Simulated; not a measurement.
**Convex hull of Te–As**

These are results of DFT PBE, scalar-relativistic, plane waves, PAW, not measurements. All cells share a 420 eV cutoff and Γ-centred k meshes spaced at most about 0.3 Å⁻¹ (about 0.25 or finer for metals, 2π included). No spin polarisation.

The zero of energy is the elements' standard structures at the same level; no fitted shifts are applied.

All energies are static (0 K, no zero-point motion). For metals, differences of a few meV/atom aren't resolved. Weakly bound directions are ill-defined at this level, which has no dispersion term (Te2As C2/m, Te3As2 C2/m, TeAs Cmcm, Te2As3 P-3m1). These runs have no spin–orbit coupling, which can matter for Te. Kohn–Sham gaps at this level usually fall short of measured ones. The missing spin–orbit coupling can work the other way here. In Te2As3 P-3m1, Te3As5 Pm-3m an odd number of electrons in the primitive cell allows no gap without spin; a larger cell or a magnetic state could open one. The reference forms of As and Te are held partly by dispersion forces, which this level lacks.

Database cells and invented structures were relaxed alike (other known phases may be missing); the table has the lowest at each composition. The lowest database cell of As (-0.001) lies slightly below the reference, and the hull starts from that value.

| phase | lowest structure | reached from | V (Å³/atom) | ΔE_f (eV/atom) | above hull (eV/atom) | gap on mesh (eV) |
| --- | --- | --- | --- | --- | --- | --- |
| Te3As | P6_3/mmc (No. 194) | Na3As type (P6_3/mmc) | 29.4 | 0.265 | 0.274 | 0.00 |
| Te2As | C2/m (No. 12) | a cell proposed by chemical analogy | 30.4 | 0.047 | 0.060 | 0.00 |
| Te3As2 | C2/m (No. 12) | a cell as deposited in COD | 30.8 | -0.016 | 0.000 | 0.47 |
| TeAs | Cmcm (No. 63) | CrB type (Cmcm) | 33.3 | 0.076 | 0.089 | 0.00 |
| Te3As4 | P-43m (No. 215) | Sn3As4 type (P-43m) | 28.1 | 0.242 | 0.254 | 0.00 |
| Te2As3 | P-3m1 (No. 164) | A-type sesquioxide type (P-3m1) | 28.4 | 0.060 | 0.071 | 0.00 |
| Te3As5 | Pm-3m (No. 221) | random cell | 24.8 | 0.143 | 0.153 | 0.00 |
| TeAs2 | Pmna (No. 53) | random cell | 25.9 | 0.148 | 0.157 | 0.00 |
| TeAs3 | Pm-3n (No. 223) | A15 type (Pm-3n) | 21.8 | 0.634 | 0.641 | 0.00 |

On the hull of the phases computed: Te3As2.

Te2As in this cell would release 60 meV/atom by parting into 16.7 % Te + 83.3 % Te3As2 (shares of atoms). Te2As3 in this cell would release 71 meV/atom by parting into 33.3 % As + 66.7 % Te3As2 (shares of atoms). TeAs in this cell would release 89 meV/atom by parting into 16.7 % As + 83.3 % Te3As2 (shares of atoms). Some types were kept out of the candidates beforehand, so the set may lack a known form.
